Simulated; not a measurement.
A starting guess for Si$_{2}$Ru:

```
CELL_PARAMETERS angstrom
     -1.55410     1.55410     3.80372
      1.55410    -1.55410     3.80372
      1.55410     1.55410    -3.80372
ATOMIC_POSITIONS crystal
  Ru 0.00000 0.00000 0.00000
  Si 0.33530 0.33530 0.00000
  Si 0.66470 0.66470 0.00000
```

What pressure and largest force component does PBEsol in a plane-wave PAW code find here?

12.5 GPa and 0.13 eV/Å.

Cell and atoms are relaxed under the start's symmetry. What changes?

The volume grows by 5.6 % and the energy changes by -34 meV/atom; space group I4/mmm. Structure at the end of this first relaxation, on a coarse k-mesh:
```
CELL_PARAMETERS angstrom
     -1.60430     1.60430     3.77085
      1.60430    -1.60430     3.77085
      1.60430     1.60430    -3.77085
ATOMIC_POSITIONS crystal
  Ru 0.00000 0.00000 0.00000
  Si 0.33554 0.33554 0.00000
  Si 0.66446 0.66446 0.00000
```

The cell is a constructed one: a structure type filled with these elements; neither database checked (COD, Materials Project) lists it. Its standing as an ambient phase is unchecked. Symmetry was held in the PBEsol relaxation; whether a distortion lowers the energy is not shown. The run is not spin-polarised.

Potentials: the later of the program's two PAW sets.
